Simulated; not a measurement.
The relaxed structure here is a generated cell of CoCl2: the first start was made by placing the elements on the sites of a structure type, and the end was not matched to a known phase here, so it may be hypothetical.

The end point of a relaxation of CoCl$_{2}$. Space group P6₃/mmc (No. 194). Method: PBEsol (plane waves to 420 eV, PAW, scalar-relativistic).

```cif
data_Cl4Co2
_chemical_formula_sum 'Co2 Cl4'
_space_group_name_H-M_alt 'P63/mmc'
_space_group_IT_number 194
_space_group_name_Hall '-P 6c 2c'
_cell_length_a 3.86387
_cell_length_b 3.86387
_cell_length_c 8.84573
_cell_angle_alpha 90.000
_cell_angle_beta 90.000
_cell_angle_gamma 120.000
loop_
_atom_site_label
_atom_site_type_symbol
_atom_site_symmetry_multiplicity
_atom_site_Wyckoff_symbol
_atom_site_fract_x
_atom_site_fract_y
_atom_site_fract_z
_atom_site_occupancy
Co1 Co 2 d 0.66667 0.33333 0.25000 1
Cl1 Cl 2 a 0.00000 0.00000 0.00000 1
Cl2 Cl 2 c 0.33333 0.66667 0.25000 1
```

For CoCl2, the volume per atom comes out as 19.06 Å³, the band gap comes out as no gap: a half-metal at this level (one spin channel is gapped at the Fermi level) and the magnetic moment comes out as net 1.00 μB/atom, ferromagnetic. The shortest distances comes out as Cl–Co 2.23 Å; Cl–Cl 3.14 Å and the k-mesh comes out as 14×14×6.

Spin state reached: ferromagnetic (net 1.00 μB/atom), from parallel starting moments; other spin orders were not run from this start. No Hubbard U is applied. A magnetic insulating state can be missed without it.

The run could not lose the symmetry of its start, so the end can be a saddle point.

All atoms sit on sites fixed by symmetry, so only the cell could relax.
